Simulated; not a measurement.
Input:

Input:
```yaml
crystal:
  lattice:
    - [3.6243241492, 0.0, 0.0]
    - [-1.8121620746, 3.1387567847, 0.0]
    - [0.0, 0.0, 8.303156]
  atoms:
    - { symbol: Y, position: [0.7198, 0.0, 0.6666666667] }
    - { symbol: Y, position: [0.0, 0.7198, 0.3333333333] }
    - { symbol: Y, position: [0.2802, 0.2802, 0.0] }
    - { symbol: N, position: [0.4889, 0.0, 0.1666666667] }
    - { symbol: N, position: [0.0, 0.4889, 0.8333333333] }
    - { symbol: N, position: [0.5111, 0.5111, 0.5] }
kpoints:
  mp_grid: { grid: [8, 8, 3] }
hamiltonian:
  xc: r2scan
  pseudopotentials: { kind: paw }
scf:
  occupations: { method: gaussian, width: 0.05 }
relax:
  f_tol: 0.02
  max_steps: 150
  cell: {}
output: { eigenvalues: true }
```

Output (shortened):

```
Pseudopotential: Y, paw, valence charge 11
Pseudopotential: N, paw, valence charge 5
Functional definition: r2SCAN
Crystal: 6 atoms, lattice volume = 94.456 Å³
Basis set: ecut = 500 eV, 2419 PW (Γ), exchange–correlation on 108×108×256 points (64 copies of the dense FFT grid, shifted against one another)
Bands: 30, of which v1, the nominal top of the filled ones, is band 24 counted from 1 (23 counted from 0)
Symmetry: 6 space group operations
Space group: P3221 (ITA 154), of the structure as read, at distance tolerance 4.6e-5 Å
k-points: 25 of 192 (time reversal used)
SCF 1 converged in 7 iterations: F = -12740.600681 eV  dr2 = 3.58e-8
relax step   1: F+E_penalty+E_count = -12740.60068142 eV  Δ(F+E_penalty+E_count) = +0.000e0 eV  max|allowed force component| = 5.215e0 eV/Å  Δτ_max = 0.0000 Å  P = +14.124 GPa  Ω = 94.456 Å³  (7 SCF iters, dr2 threshold 1.00e-7 eV, accepted)
Crystal: 6 atoms, lattice volume = 94.379 Å³
SCF 2 converged in 7 iterations: F = -12743.544119 eV  dr2 = 4.89e-7
relax step   2: F+E_penalty+E_count = -12743.54411922 eV  Δ(F+E_penalty+E_count) = -2.943e0 eV  max|allowed force component| = 2.765e0 eV/Å  Δτ_max = 0.1993 Å  P = -0.563 GPa  Ω = 94.379 Å³  energy of the carried Pulay correction = +3.007e-5 eV  (7 SCF iters, …
Crystal: 6 atoms, lattice volume = 90.076 Å³
Basis set: ecut = 500 eV, 2287 PW (Γ), exchange–correlation on 108×108×256 points (64 copies of the dense FFT grid, shifted against one another)
SCF 3 converged in 7 iterations: F = -12744.853751 eV  dr2 = 7.58e-8
relax step   3: F+E_penalty+E_count = -12744.85375089 eV  Δ(F+E_penalty+E_count) = -1.310e0 eV  max|allowed force component| = 1.566e0 eV/Å  Δτ_max = 0.1955 Å  P = -0.692 GPa  Ω = 90.076 Å³  energy of the carried Pulay correction = +1.749e-3 eV  (7 SCF iters, …
Crystal: 6 atoms, lattice volume = 87.806 Å³
Basis set: ecut = 500 eV, 2227 PW (Γ), exchange–correlation on 108×108×256 points (64 copies of the dense FFT grid, shifted against one another)
SCF 4 converged in 7 iterations: F = -12745.407416 eV  dr2 = 2.93e-8
relax step   4: F+E_penalty+E_count = -12745.40741632 eV  Δ(F+E_penalty+E_count) = -5.537e-1 eV  max|allowed force component| = 2.831e-1 eV/Å  Δτ_max = 0.2000 Å  P = +0.510 GPa  Ω = 87.806 Å³  energy of the carried Pulay correction = +2.688e-3 eV  (7 SCF …
Crystal: 6 atoms, lattice volume = 88.050 Å³
SCF 5 converged in 6 iterations: F = -12745.430625 eV  dr2 = 6.54e-8
relax step   5: F+E_penalty+E_count = -12745.43062458 eV  Δ(F+E_penalty+E_count) = -2.321e-2 eV  max|allowed force component| = 1.658e-3 eV/Å  Δτ_max = 0.0492 Å  P = -0.077 GPa  Ω = 88.050 Å³  energy of the carried Pulay correction = +2.586e-3 eV  (6 SCF …
Crystal: 6 atoms, lattice volume = 88.015 Å³
SCF 6 converged in 4 iterations: F = -12745.431480 eV  dr2 = 1.29e-7
relax step   6: F+E_penalty+E_count = -12745.43147962 eV  Δ(F+E_penalty+E_count) = -8.550e-4 eV  max|allowed force component| = 3.209e-4 eV/Å  Δτ_max = 0.0003 Å  P = -0.009 GPa  Ω = 88.015 Å³  energy of the carried Pulay correction = +2.601e-3 eV  (4 SCF …
Crystal: 6 atoms, lattice volume = 88.015 Å³
SCF 7 converged in 6 iterations: F = -12745.429018 eV  dr2 = 5.11e-12
relax step   7: F+E_penalty+E_count = -12745.42901770 eV  Δ(F+E_penalty+E_count) = +2.462e-3 eV  max|allowed force component| = 3.486e-4 eV/Å  Δτ_max = 0.0000 Å  P = -0.008 GPa  Ω = 88.015 Å³  stress off target by 3.14e-2 GPa  SCF on the basis re-selected at …
SCF converged after 6 iterations
Free energy (F): -12745.429018 eV
Harris-Foulkes:  -12745.429018 eV  (|F-HF|=1.82e-12)
Internal energy: -12745.429018 eV  (E = F + TS)
E sigma→0 (E₀):  -12745.429018 eV
Fermi energy:    12.070802 eV
--- Per-component energies (eV) ---
  E_band       = -185.711229
  E_kinetic    = 1312.762367
  E_local      = -1817.799273  (includes V_loc(G=0)·N_el)
  E_nonlocal   = 281.780384
  E_hartree    = 560.949563
  E_xc         = -690.756814
  E_vxc        = -930.103917  (∫ρ·V_xc dr)
  E_paw        = -8909.789982  (= ΣΔE_a)
  E_vpaw       = -205.296156  (= ΣTr[D̂ρ^β])
  E_aug_tail   = 0.000058  (compensation charges beyond the density's cutoff)
  E_vtau       = 51.046219  (kinetic-family band-sum trace: ∫τ·v_τ [+ j·A + Jᵃ·Aᵃ] dr)
  E_ewald      = -3482.024766
  E_core_change = -0.550554  (= ΣΔE_core)
  E_smearing   =  0.000000  (= −TS)
  E_closure    =  0.000000  (closes the sum)
  Σ components = -12745.429018   (vs F -12745.429018, Δ=0.00e0)
--- Forces (eV/Å), atoms counted from 1 ---
  atom   1  Y     -0.00034858     0.00000000     0.00000000
  atom   2  Y      0.00017429    -0.00030188     0.00000000
  atom   3  Y      0.00017429     0.00030188     0.00000000
  atom   4  N     -0.00023666     0.00000000     0.00000000
  atom   5  N      0.00011833    -0.00020496     0.00000000
  atom   6  N      0.00011833     0.00020496     0.00000000
  max |Σ_I F_I| component: 0.0 eV/Å
--- Stress (GPa, compression-positive) ---
        0.003945       0.000000       0.000000
        0.000000       0.003945       0.000000
        0.000000       0.000000      -0.031385
  P = ⅓ Tr σ = -0.0078 GPa (-0.078 kbar)
--- Band table (eV; the first three rows and the last of 25) ---
  k-point 0: bands = ["-30.4313", "-30.3416", "-30.3416", "-10.3050", "-10.3050", "-9.4768", "-9.4768", "-9.4768", "-9.4768", "-9.4184", "-9.4182", "-9.4182", "-1.8730", "-0.5702", "-0.5702", "8.5148", "8.5148", "9.9132", "9.9133", "9.9133", "9.9133", …
  k-point 1: bands = ["-30.4174", "-30.3821", "-30.3149", "-10.5311", "-9.9326", "-9.5718", "-9.4937", "-9.4937", "-9.4507", "-9.4507", "-9.4275", "-9.4275", "-1.6620", "-1.1448", "-0.1920", "7.8210", "9.5436", "9.5436", "9.7100", "10.5883", "10.5883", …
  k-point 2: bands = ["-30.4157", "-30.3324", "-30.3319", "-10.2713", "-10.2689", "-9.6054", "-9.5794", "-9.5382", "-9.5329", "-9.4666", "-9.4392", "-9.4281", "-1.6402", "-0.6619", "-0.6001", "8.5341", "8.6172", "9.7571", "9.9368", "10.2573", "10.2598", …
  k-point 24: bands = ["-30.2916", "-30.2828", "-30.2782", "-10.3442", "-10.1716", "-10.1604", "-9.9262", "-9.9258", "-9.7834", "-9.6990", "-9.6665", "-9.5779", "-0.9706", "-0.8314", "-0.5960", "8.6199", "9.1358", "9.4952", "9.8682", "9.9597", "10.0233", …
--- Relaxed structure (6 steps of the walk, 6 accepted, 1 SCFs on fresh bases) ---
  F+E_penalty+E_count = -12745.42901770 eV   max|allowed force component| = 3.486e-4 eV/Å   (the final SCF, on the basis selected at the relaxed cell)
  cell:  # Å, volume = 88.0148 Å³
    - [3.461881344489881, 6.0115913979189175e-18, -3.1532914094378412e-18]
    - [-1.7309406722449405, 2.998077189215665, -4.327042482381468e-18]
    - [-7.22404216853441e-18, -1.5617407577215268e-17, 8.480099656332222]
  atoms:
    - { symbol: Y, position: [0.6666842132607719, 0.0, 0.6666666666666665] }
    - { symbol: Y, position: [-5.394738141737388e-17, 0.6666842132607718, 0.3333333333333333] }
    - { symbol: Y, position: [0.33331578673922824, 0.3333157867392282, 1.271626357805477e-18] }
    - { symbol: N, position: [0.6666738084927432, 0.0, 0.16666666666666663] }
    - { symbol: N, position: [-1.0711287792780578e-16, 0.6666738084927429, 0.8333333333333334] }
    - { symbol: N, position: [0.33332619150725706, 0.333326191507257, 0.49999999999999994] }
```

Cost: around 80 core-seconds (rough) on shared cores.

The start is a hypothetical cinnabar-type cell of YN (P3221). The r²SCAN relaxation took it to rock salt (Fm-3m), a structure of higher symmetry. The run is not spin-polarised. Spin–orbit coupling is left out wherever it is not named.

Potentials: the later of the program's two PAW sets.

The program is a plane-wave DFT code.
